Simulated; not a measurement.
The relaxed structure here is a generated cell of SiC: the first start was made by placing the elements on the sites of a structure type, and the end was not matched to a known phase here, so it may be hypothetical. Known forms of SiC include space group No. 186, 216.

The end point of a relaxation of SiC. Space group P6₃/mmc (No. 194), NiAs type. The numbers are results of PBE (plane waves to 420 eV, PAW, scalar-relativistic), not measurements.

Space group P6₃/mmc (No. 194); a = b = 2.870 Å, c = 4.754 Å, α = β = 90.00°, γ = 120.00°

```json
[
 {"atom": "Si", "site": "2a", "symmetry": "-3m.", "x": "0.0000", "y": "0.0000", "z": "0.0000"},
 {"atom": "C", "site": "2c", "symmetry": "-6m2", "x": "0.3333", "y": "0.6667", "z": "0.2500"}
]
```

```json
{
 "volume_per_atom": "8.48 Å³",
 "band_gap": "zero (metallic)",
 "Density of states at the Fermi level": "about 0.12 states/eV/atom (0.05 eV Fermi–Dirac broadening, 19×19×10 k-mesh)",
 "shortest_distances": "C–Si 2.04 Å; Si–Si 2.38 Å; C–C 2.87 Å",
 "k-mesh": "19×19×10"
}
```

No spin polarisation in the result.

The run could not lose the symmetry of its start; a randomly shaken copy of 8 atoms returns to this structure.

All atoms sit on sites fixed by symmetry, so only the cell could relax.
